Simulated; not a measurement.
A distorted cell of WSi₂ (space group P6_222):

```
WSi2
1.0
    4.55091     0.00000     0.00000
   -2.27546     3.94120     0.00000
    0.00000     0.00000     6.56618
Si W
6 3
Direct
  0.82567   0.67225   0.50234
  0.17433   0.84658   0.83099
  0.32775   0.15342   0.16901
  0.15342   0.32775   0.49766
  0.84658   0.17433   0.83567
  0.67225   0.82567   0.16433
  0.00000   0.50121   0.16667
  0.50121   0.00000   0.50000
  0.49879   0.49879   0.83333
```

Computed with LDA (plane waves to 420 eV, PAW, scalar-relativistic). k mesh 8×8×5 (Γ-centred), Fermi-Dirac smearing 0.05 eV. Stress and pressure are positive under compression. With partly filled bands, energies and forces of such displacements shift with the k mesh and the smearing. At this level the bands of WSi2 touch or barely overlap. Spin-orbit coupling is left out, though W is heavy. This structure of WSi2 comes from the Materials Project and wasn't matched to a measured cell, so whether it has been observed is unchecked; the measured ambient cells at hand have space group No. 139. WSi2 is run without spin polarisation. WSi2 was relaxed with its symmetry unable to fall.

Task: Predict the force on every atom, in eV/Å.

Result: 
| atom | Fx | Fy | Fz |
|---|---|---|---|
| Si1 | 0.417 | -0.008 | -0.135 |
| Si2 | -0.201 | -0.365 | 0.135 |
| Si3 | -0.201 | 0.365 | -0.135 |
| Si4 | 0.417 | 0.008 | 0.135 |
| Si5 | -0.216 | -0.357 | -0.135 |
| Si6 | -0.216 | 0.357 | 0.135 |
| W7 | 0.160 | -0.277 | 0.000 |
| W8 | -0.319 | 0.000 | 0.000 |
| W9 | 0.160 | 0.277 | 0.000 |

(A displaced cell: forces are minus the slopes of the energy, force constants its curvatures, and phonons follow from these.)
